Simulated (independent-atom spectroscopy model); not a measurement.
Ho₂Be₂GeO₇: ion backscattering

Material: Ho₂Be₂GeO₇, density 6.666 g/cm³ (from a DFT-relaxed cell). Calculated for a thin film: kinematic factor at the mean atomic weight, Rutherford cross section in the laboratory frame with L'Ecuyer screening, area = atoms × cross section. Energy loss, isotope splitting and nuclear resonances are left out, resolution is ideal, and atoms about as light as the ion give no peak.

Input settings:

```yaml
task: "rbs"
elements: ["Ho", "Be", "Ge", "O"]
counts: [2, 2, 1, 7]
density: 6.666   # g/cm^3
ion: "Li"
ion_energy: 2.0   # MeV
scattering_angle: 170   # deg
```

Conditions: 2 MeV ⁷Li ions, scattering angle 170°.

| energy (keV) | assignment | relative intensity | kinematic factor | cross section (b/sr) |
| --- | --- | --- | --- | --- |
| 32 | Be | 0.058 | 0.0159 | 0.00748 |
| 309 | O | 3.4 | 0.1544 | 0.124 |
| 1361 | Ge | 11.4 | 0.6807 | 2.95 |
| 1689 | Ho | 100.0 | 0.8445 | 13.0 |

Task: How do the shares of the listed intensity compare with the atomic fractions?

Result: Ho: 87.1 % of the intensity, 16.7 % of the atoms; Ge: 9.9 % of the intensity, 8.3 % of the atoms; O: 2.9 % of the intensity, 58.3 % of the atoms; Be: 0.1 % of the intensity, 16.7 % of the atoms. The Rutherford cross section grows roughly as Z².
